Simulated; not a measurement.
The structure here is a generated cell of Mg: the first start was made by placing the elements on the sites of a structure type, and the end was not matched to a known phase here, so it may be hypothetical. Known forms of Mg include space group No. 194.

One structure of Mg, not fully relaxed (some anisotropic stress remains). These are r2SCAN (plane waves to 500 eV, PAW, scalar-relativistic) values and carry that method's errors.

```xyz
1
Lattice="0.0000 2.4920 2.4995 1.8087 0.0000 2.4995 1.8087 2.4920 0.0000" Properties=species:S:1:pos:R:3 pbc="T T T"
Mg     0.0000     0.0000     0.0000
```

Find the space group and the Wyckoff positions (tolerance 0.01 Å).

Space group I4/mmm (No. 139); a = 3.530 Å, b = 3.530 Å, c = 3.617 Å, α = 90.00°, β = 90.00°, γ = 90.00°

```tsv
atom	site	symmetry	x	y	z
Mg	2a	4/mmm	0.0000	0.0000	0.0000
```

Give the shortest distances between elements (the closest pairs, up to four, under 3.6 Å).

Mg–Mg 3.08 Å.

The volume per atom is 22.53 Å³ and the band gap is zero (metallic). The density of states at the Fermi level is about 0.34 states/eV/atom (0.05 eV Fermi–Dirac broadening, 18×18×18 k-mesh).

The cell is close to bcc, with a small tetragonal distortion. Stresses between -0.26 and 0.24 GPa (compression positive) remain along its axes, so the size of this distortion isn't converged and doesn't show a separate tetragonal phase.

No spin polarisation in the result.

It was reached from a disturbed copy of a P6/mmm (No. 191) cell, against which it lies -0.04 eV/atom.
